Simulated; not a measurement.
C in space group Pn-3m (No. 224; C on 2a, C on 8e) under volume change, PBE (plane waves, PAW), atoms relaxed at each volume in a fixed cubic cell.

| V (Å³/atom) | E − E(relaxed) (meV/atom) | P (GPa) | gap on the k-mesh (eV) |
|---|---|---|---|
| 10.294 | 55.7 | 18.86 | 4.25 |
| 10.633 | ___ | ___ | ___ |
| 10.972 | 5.7 | 5.41 | 4.21 |
| 11.312 | 0.0 | 0.00 | 4.19 |
| 11.651 | 5.1 | -4.67 | 4.16 |
| 11.990 | ___ | ___ | ___ |
| 12.330 | 41.6 | -12.19 | 4.10 |

Task: Some entries are withheld; supply them.

Result: 
- 11.990, E − E(relaxed) (meV/atom): 19.4
- 11.990, P (GPa): -8.71
- 11.990, gap on the k-mesh (eV): 4.13
- 10.633, E − E(relaxed) (meV/atom): 23.5
- 10.633, P (GPa): 11.65
- 10.633, gap on the k-mesh (eV): 4.24

Task: What does a third-order Birch–Murnaghan fit give for V₀, B₀ and B′?

Result: V₀ = 11.31 Å³/atom, B₀ = 167 GPa, B′ = 3.8.

Task: How does the gap respond to pressure near equilibrium?

Result: dE_g/d ln V ≈ -0.8 eV, so dE_g/dP = −(dE_g/d ln V)/B₀ ≈ 5.1 meV/GPa (for the gap sampled on this mesh).

The start of the workflow was typed in or built on a structure type; neither database checked (COD, Materials Project) lists it. It is not the phase usual at ambient conditions (space group No. 194, 227). Symmetry was held in the PBE relaxation; whether a distortion lowers the energy is not shown.

Potentials: the later of the program's two PAW sets.
